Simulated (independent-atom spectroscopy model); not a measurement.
Angle-resolved photoemission from 29 nm Co on Si

Simulated: angle-resolved photoelectron peak ratio of a uniform film on a substrate, with effective attenuation lengths from TPP-2M inelastic mean free paths (nominal band gaps) corrected for elastic scattering by the single-scattering albedo, Dirac-Hartree-Slater cross sections, magic-angle geometry in the dipole approximation. Angles are from the surface normal. Film Co (8.06 g/cm³) on Si (2.33 g/cm³), photon energy 9251.7 eV, peaks Co 1s (film) and Si 1s (substrate).

Attenuation lengths: 1.86 nm for the film peak in the film, 7.49 nm for the substrate peak in the film and 12.1 nm in the substrate.

The ratio is R = R∞·[1 − exp(−d/(L_f cos θ))]/exp(−d/(L_s cos θ)), with L_f and L_s the first two lengths and R∞ = 2.715 the ratio of the bulk signals, which holds the third.

```csv
emission angle (°),film/substrate ratio
0,131
10,139
20,167
30,238
```
